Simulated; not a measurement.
Rb$_{2}$NbF$_{6}$:
```yaml
crystal:
  lattice:
    - [6.15485, 0.00000, 0.00000]
    - [-3.07742, 5.33025, 0.00000]
    - [0.00000, 0.00000, 4.61368]
  atoms:
    - { symbol: Rb, position: [0.33333, 0.66667, 0.70312] }
    - { symbol: Rb, position: [0.66667, 0.33333, 0.29688] }
    - { symbol: Nb, position: [0.00000, 0.00000, 0.00000] }
    - { symbol: F, position: [0.83968, 0.16032, 0.78058] }
    - { symbol: F, position: [0.16032, 0.83968, 0.21942] }
    - { symbol: F, position: [0.83968, 0.67936, 0.78058] }
    - { symbol: F, position: [0.16032, 0.32064, 0.21942] }
    - { symbol: F, position: [0.32064, 0.16032, 0.78058] }
    - { symbol: F, position: [0.67936, 0.83968, 0.21942] }
```

Relaxed with r²SCAN. The run started spin-polarised and ended ferromagnetic.

**Question.** Map the spin density (μB/Å³) on the plane through (0.333, 0.667, 0.703) spanned by u = [0, 0, 1] and v = [1, -1, 0] in lattice vectors, from r²SCAN (plane waves, PAW).

**Answer.** x is the fraction of u, y of v (the angle between them is 90°; rows are the nearest grid lines); atoms in the plane: Rb at (0.00, 0.00), Rb at (0.59, 0.33), Nb at (0.30, 0.67), F at (0.08, 0.51), F at (0.52, 0.83).
```
|                        |
|                        |
|                        |
|                        |
|             .          |
|                        |
|      ...               |
|.:-+=..:.:+=-.         .|
|.-+@@=:::+@%=:.        .|
|      :-.               |
|      ..                |
|..                     .|
|                        |
|                        |
|                        |
|                        |
|                        |
|                        |
|                        |
|                        |
|                        |
|                        |
|                        |
|                        |
```
Scale: ten equal steps from -0.014 (start of ' ') to 0.698 (end of '@'), in the order ' .:-=+*#%@'; x runs from 0.000 to 1.00, y from 0.000 (bottom) to 1.00 (top).

The density is the valence pseudo-density with augmentation charge, so density and ELF within about 1 Å of a nucleus are not all-electron values.

Space group P-3m1. The workflow started from a Materials Project entry (that database holds measured and hypothetical structures alike); the Crystallography Open Database files this formula in space group No. 164, but the cells were not matched. Its standing as an ambient phase is unchecked. Symmetry was held in the r²SCAN relaxation; its stability against distortions is not shown here. Spin order of the final state: ferromagnetic, chosen from 4 collinear starts compared on coarse meshes (ties went to the first, and starts can fall back to one state), not a proven ground state: the antiferromagnetic orders were nearly degenerate with it, two of them marginally lower. Other orbital occupations within this spin state were not tried. No Hubbard U is applied.

Potentials: the later of the program's two PAW sets.
